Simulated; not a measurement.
Simulated powder pattern, neutron, λ = 1.5401 Å (kinematic, ideal powder, no thermal factors, coherent scattering alone; the 30 strongest lines at most, above 1 %, up to 2θ = 90°):

```
2θ (°)  d (Å)  I/Imax (%)
------  -----  ----------
11.59   7.628         100
23.30   3.814          24
35.26   2.543          15
35.40   2.533         6.6
36.07   2.488          90
38.63   2.328         5.8
40.47   2.227          19
45.06   2.010         1.1
47.63   1.907         2.4
47.74   1.903          54
53.78   1.703          30
57.09   1.612          45
63.12   1.471          60
64.24   1.448          26
64.42   1.445          25
68.07   1.376          11
68.24   1.373          22
74.41   1.274          27
74.50   1.272         2.0
74.56   1.271         3.2
74.90   1.266          28
76.25   1.247          19
76.51   1.244         2.0
77.70   1.228         6.9
80.63   1.190         7.4
82.76   1.165         6.4
82.84   1.164          24
87.53   1.113          16
89.93   1.090         6.8
```

The pattern belongs to a structure relaxed with PBEsol (plane waves, PAW).

Question: Which of these materials gives this?
A. Ge, P6_3/mmc (Ge on 4e, Ge on 4f)
B. AlV2C, P6_3/mmc (Al on 2c, V on 4f, C on 2a)
C. SiC, wurtzite
D. AlSiGeN, R3m (Al on 3a, N on 3a, Ge on 3a, Si on 3a)

Answer: D, AlSiGeN, R3m (Al on 3a, N on 3a, Ge on 3a, Si on 3a)

Question: Give the lattice parameters.

Answer: a = 2.943 Å, c = 22.883 Å.

The start of the workflow was typed in or built on a structure type; neither database checked (COD, Materials Project) lists it. Whether it is the stable phase at ambient conditions was not checked. The PBEsol relaxation kept the symmetry of its start; its stability against distortions is not shown here.

Potentials: the earlier of the program's two PAW sets. The files were generated under PBE; for other functionals the program regenerates the frozen cores, and for LDA and PBEsol the local potential too.
